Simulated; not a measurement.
Data sheet: B2Ir (DFT)

B₂Ir:
```
CELL_PARAMETERS angstrom
      3.09604     0.00000     0.00000
     -1.54802     2.68125     0.00000
      0.00000     0.00000     3.22631
ATOMIC_POSITIONS crystal
  Ir 0.00000 0.00000 0.00000
  B  0.33333 0.66667 0.50000
  B  0.66667 0.33333 0.50000
```

Space group P6/mmm (No. 191); conventional cell a = 3.0960 Å, b = 3.0960 Å, c = 3.2263 Å, α = 90.00°, β = 90.00°, γ = 120.00°.

Method: plane-wave PAW r²SCAN. Geometry: relaxed at this level of theory. Other levels are named where they apply.

### Cell and energy

- Volume per atom = 8.93 Å³
- Density = 13.26 g/cm³
- Formation energy from the elements (no fitted shifts) = 0.54 eV/atom

### Electronic structure

* **Electronic character**: metallic (no gap)
* **Density of states at the Fermi level**: 0.33 states/eV per atom (mean over ±0.08 eV)
* **Gap with spin–orbit coupling**: none (metallic)

### Mechanics

- Bulk modulus (Birch–Murnaghan fit) = 298 GPa
- Pressure derivative B′ = 4.4
- Elastic constants (relaxed ions, GPa) = C11 = 409, C12 = 301, C13 = 228, C33 = 381, C44 = -58.6
- Mechanical stability = unstable (C has a negative eigenvalue)

### Charges

* **Bader charges**: Ir +0.24, B -0.12 e

The cell is a constructed one: a structure type filled with these elements; neither database checked (COD, Materials Project) lists it. At this level it is unstable against the elements (positive formation energy) and against shear (negative C44), so it is a hypothetical phase. Symmetry was held in the r²SCAN relaxation. No spin polarisation was allowed. As this level gives no gap, shear constants depend on the k-mesh and smearing (Fermi–Dirac, 0.1 eV here). The references are the lowest solids computed at this level, not always the standard phases. Scalar-relativistic: spin–orbit coupling is off unless named, which matters more the heavier the elements.

Potentials: the earlier of the program's two PAW sets. The files were generated under PBE; for other functionals the program regenerates the frozen cores, and for LDA and PBEsol the local potential too.
